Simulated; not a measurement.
A starting guess for Tb:

```yaml
crystal:
  lattice:
    - [3.60000, 0.00000, 0.00000]
    - [-1.80000, 3.11769, 0.00000]
    - [0.00000, 0.00000, 5.69160]
  atoms:
    - { symbol: Tb, position: [0.33333, 0.66667, 0.75000], spin: 6.0 }
    - { symbol: Tb, position: [0.66667, 0.33333, 0.25000], spin: 6.0 }
```

Task: What pressure does DFT-PBE with PAW potentials find here?

Result: 0.2 GPa.

Task: Cell and atoms are relaxed under the start's symmetry. What changes?

Result: The volume grows by 0.9 % and the energy changes by -1 meV/atom; space group P6_3/mmc. Structure at the end of this first relaxation, on an 11×11×6 k-mesh:
```yaml
crystal:
  lattice:
    - [3.59472, 0.00000, 0.00000]
    - [-1.79736, 3.11312, 0.00000]
    - [0.00000, 0.00000, 5.75998]
  atoms:
    - { symbol: Tb, position: [0.33333, 0.66667, 0.75000] }
    - { symbol: Tb, position: [0.66667, 0.33333, 0.25000] }
```

The PBE relaxation kept the symmetry of its start. The runs shown start from the moments given; the last run of the workflow is ferromagnetic, the only order run, not a proven ground state. Textbook magnetic order: helical, then ferromagnetic on cooling. Caveat: open 4f shells can settle in a state that is not the lowest. No Hubbard U is applied. Scalar-relativistic: spin–orbit coupling is off unless named, which matters more the heavier the elements.

Potentials: the later of the program's two PAW sets.
